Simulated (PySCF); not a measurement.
A molecule has these computed properties:

- orbital gap (PBE/def2-TZVPD, PySCF; gas phase, geometry r2SCAN-D4/def2-TZVP): 1.12 eV
- highest occupied level (PBE0/def2-TZVPD, PySCF; gas phase, geometry r2SCAN-D4/def2-TZVP): -14.35 eV
- orbital gap (ωB97X/def2-TZVPD, PySCF; gas phase, geometry r2SCAN-D4/def2-TZVP): 7.54 eV
- orbital gap (HF/def2-TZVPD, PySCF; gas phase, geometry PBE0-D3(BJ)/def2-TZVP): 9.07 eV
- mean static polarisability (PBE0/def2-TZVPD, PySCF; gas phase, geometry r2SCAN-D4/def2-TZVP): 43.5 bohr³
- highest occupied level (HF/def2-TZVPD, PySCF; gas phase, geometry PBE0-D3(BJ)/def2-TZVP): -16.81 eV
- mean static polarisability (PBE/def2-TZVPD, PySCF; gas phase, geometry r2SCAN-D4/def2-TZVP): 43.7 bohr³
- mean static polarisability (r2SCAN/def2-TZVPD, PySCF; gas phase, geometry PBE0-D3(BJ)/def2-TZVP): 43.3 bohr³
- highest occupied level (r2SCAN/def2-TZVPD, PySCF; gas phase, geometry PBE0-D3(BJ)/def2-TZVP): -13.42 eV

### Question
To which candidate do these values belong?
(A) BrHg+ (SMILES [Br][Hg+])
(B) H3BrSi (SMILES [SiH3]Br)
(C) HBrSe (SMILES [SeH]Br)
(D) Cl2Hg (SMILES [Cl][Hg][Cl])

### Answer
A, BrHg+ (SMILES [Br][Hg+]). The others differ: Cl2Hg (SMILES [Cl][Hg][Cl]) has orbital gap 4.10 eV (PBE/def2-TZVPD, PySCF; gas phase, geometry B3LYP-D3(BJ)/def2-TZVP) and mean static polarisability 64.6 bohr³ (PBE/def2-TZVPD, PySCF; gas phase, geometry B3LYP-D3(BJ)/def2-TZVP); H3BrSi (SMILES [SiH3]Br) has highest occupied level -7.54 eV (r2SCAN/def2-TZVPD, PySCF; gas phase, geometry B3LYP-D3(BJ)/def2-TZVP) and mean static polarisability 50.5 bohr³ (r2SCAN/def2-TZVPD, PySCF; gas phase, geometry B3LYP-D3(BJ)/def2-TZVP); HBrSe (SMILES [SeH]Br) has orbital gap 2.16 eV (PBE/def2-TZVPD, PySCF; gas phase, geometry B3LYP-D3(BJ)/def2-TZVP) and mean static polarisability 53.9 bohr³ (PBE/def2-TZVPD, PySCF; gas phase, geometry B3LYP-D3(BJ)/def2-TZVP).
